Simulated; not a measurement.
YN (rock salt)

```
CELL_PARAMETERS angstrom
      0.00000     2.45292     2.45292
      2.45292     0.00000     2.45292
      2.45292     2.45292     0.00000
ATOMIC_POSITIONS crystal
  Y  0.00000 0.00000 0.00000
  N  0.50000 0.50000 0.50000
```

The slice is a {110} plane (indices of the conventional cell) through the point (0.500, 0.500, 0.500) (fractional), spanned by u = [100] and v = [1 -1 -1] in vectors of this cell: u (3.47 Å) and v (4.91 Å, at 90° to u). It covers one period; positions are fractions (u, v).

Level of theory: PBE (plane waves to 420 eV, PAW, scalar-relativistic). k mesh 12×12×12. Inside the PAW spheres the values are not all-electron values, and peaks at nuclei hang on which shells count as valence. The relaxation of YN began in P3_121 and ended in this group. YN is run without spin polarisation. YN was relaxed with its symmetry unable to fall.

Question: What is the valence density on the shortest Y–N line in this plane (2.45 Å), at its minimum between the atoms?

Answer: 0.34 e/Å³.

Question: What is the ELF at the density minimum of the shortest Y–N line in this plane (2.45 Å)?

Answer: 0.2.

Question: Sketch the electron localisation function (ELF) on this plane as a map.

Answer: 
```
|xxx997510015799xx|
|xx99874100147899x|
|99998631001368999|
|88876521001256788|
|44443211001123444|
|11100000000000011|
|33100000000000013|
|88741000000001478|
|99984000000004899|
|xx99720000002799x|
|xxx983000000389xx|
|xxx994000000499xx|
|xxx983000000389xx|
|xx99720000002799x|
|99984000000004899|
|88741000000001478|
|33100000000000013|
|11100000000000011|
|44443211001123444|
|88876521001256788|
|99998631001368999|
|xx99874100147899x|
|xxx997510015799xx|
|xxx997510015799xx|
```
Scale: ten equal steps from 0.04 (start of '0') to 0.86 (end of '9'), in the order '0123456789'. Values: electron localisation function (ELF). The map has 17 points along u (one character each, u = 0 at the left) and 24 along v (v = 0 in the bottom row). Points within 0.5 Å of a nucleus are blanked (x), as the pseudised field means little there.
